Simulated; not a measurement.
The relaxed structure here is a generated cell of Ti: the first start was made by placing the elements on the sites of a structure type, and the end was not matched to a known phase here, so it may be hypothetical. Known forms of Ti include space group No. 194.

The end point of a relaxation of Ti. These are PBEsol (plane waves to 420 eV, PAW, scalar-relativistic) values and carry that method's errors.

```
CELL_PARAMETERS angstrom
      0.00000     2.02807     2.02807
      2.02807     0.00000     2.02807
      2.02807     2.02807     0.00000
ATOMIC_POSITIONS crystal
  Ti 0.00000 0.00000 0.00000
```

Problem. Determine the symmetry and give the standard cell with its independent sites.

Solution. Space group Fm-3m (No. 225); a = b = c = 4.0561 Å, α = β = γ = 90.00°

```tsv
atom	site	symmetry	x	y	z
Ti	4a	m-3m	0.0000	0.0000	0.0000
```

This is the fcc (Cu type).

Problem. Give the shortest distances between elements (the closest pairs, up to four, under 3.6 Å).

Solution. Ti–Ti 2.87 Å.

* **Volume per atom**: 16.68 Å³
* **Band gap**: zero (metallic)
* **Density of states at the Fermi level**: about 1.6 states/eV/atom (0.05 eV Fermi–Dirac broadening, 20×20×20 k-mesh)

No spin polarisation in the result.

The run could not lose the symmetry of its start, so the end can be a saddle point.

It was reached from a disturbed copy of a P6/mmm (No. 191) cell (AFLOW prototype A_hP1_191_a (A_f, as in Sn)), against which it lies -0.30 eV/atom.
